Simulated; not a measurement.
TiBe2:
```xyz
6
Lattice="0.0000 3.1900 3.1900 3.1900 0.0000 3.1900 3.1900 3.1900 0.0000" Properties=species:S:1:pos:R:3 pbc="T T T"
Ti     4.7849     4.7849     4.7849
Ti     3.1900     3.1900     3.1900
Be     2.3925     0.7975     2.3925
Be     0.7975     0.7975     0.7975
Be     0.7975     2.3925     2.3925
Be     2.3925     2.3925     0.7975
```
The run is spin-polarised; directions of the spins, atom by atom: ↑ ↑ 0 0 0 0.

Relaxed with PBEsol. Special points in fractions of this cell's reciprocal vectors: Γ (0.000, 0.000, 0.000); X (0.500, 0.000, 0.500); U (0.625, 0.250, 0.625); K (0.375, 0.375, 0.750); L (0.500, 0.500, 0.500); W (0.500, 0.250, 0.750).

Question: List the band energies nearest the Fermi level at these points for PBEsol in a plane-wave PAW code.

Answer: In eV from the Fermi level; about four levels below and three above (degenerate sets whole), none deeper than 8.9 eV; points with the same levels are listed once.

| k | below | above |
|---|---|---|
| Γ ↑ | -2.03 -2.03 -2.03 -1.02 -1.02 -1.02 | 2.85 2.85 5.03 5.03 5.03 |
| X ↑ | -2.15 -2.15 -0.11 -0.11 | 0.31 0.31 1.73 1.73 |
| U ↑ | -2.31 -0.86 -0.38 -0.32 | 0.04 0.33 1.17 |
| L ↑ | -1.12 -1.12 -0.46 -0.46 -0.44 | 2.02 2.02 2.80 |
| W ↑ | -1.14 -1.14 -0.41 -0.41 | 0.22 0.22 1.47 1.47 |
| Γ ↓ | -1.70 -1.70 -0.23 -0.23 -0.23 | 3.28 3.28 5.64 |
| X ↓ | -2.66 -2.66 -1.92 -1.92 | 0.72 0.72 0.90 0.90 |
| U ↓ | -4.00 -2.16 -2.05 -0.38 | 0.01 0.58 0.70 |
| L ↓ | -2.17 -2.17 -2.14 -0.80 -0.80 | 0.41 0.41 0.51 |
| W ↓ | -3.58 -3.58 -0.65 -0.65 | 0.13 0.13 0.95 0.95 |

Space group Fd-3m (cubic Laves (MgCu2 type)). The workflow started from a Materials Project entry (that database holds measured and hypothetical structures alike); the Crystallography Open Database copy checked does not list it. Its standing as an ambient phase is unchecked. The cell was relaxed with PBEsol under the symmetry of its start; whether a distortion lowers the energy is not shown. Spin order of the final state: ferromagnetic, chosen from 4 collinear starts compared on coarse meshes (ties went to the first, and starts can fall back to one state), not a proven ground state.

Potentials: the later of the program's two PAW sets.
